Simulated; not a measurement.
SrRuO3 (cubic perovskite), relaxed with PBEsol (plane waves, PAW): a = b = c = 3.9105 Å, α = β = γ = 90.00°.

```
Quantity                                                                       Result
---------------------------  --------------------------------------------------------
B₀ by P(V) fit (GPa)                                                              184
spin order and moments (μB)  ferromagnetic; net 0.34 per atom; largest site about 1.1
```

**Question.** The same phase is relaxed and computed with HSE06 in the same code. What are the cell and these values now?

**Answer.** a = b = c = 3.9217 Å, α = β = γ = 90.00°.

- B₀ by P(V) fit (GPa): 187
- spin order and moments (μB): ferromagnetic; net 0.43 per atom; largest site about 1.5

Spin orders computed, not proven ground states: SrRuO3, cubic perovskite with PBEsol ferromagnetic; SrRuO3, cubic perovskite with HSE06 ferromagnetic. Standing as an ambient phase not checked: SrRuO3, cubic perovskite. All cells were relaxed under the symmetry of their starts (and spin orders); stability against distortions was not tested throughout. Spin–orbit coupling is left out wherever it is not named.

Potentials: the later of the program's two PAW sets.

The program is a plane-wave DFT code.
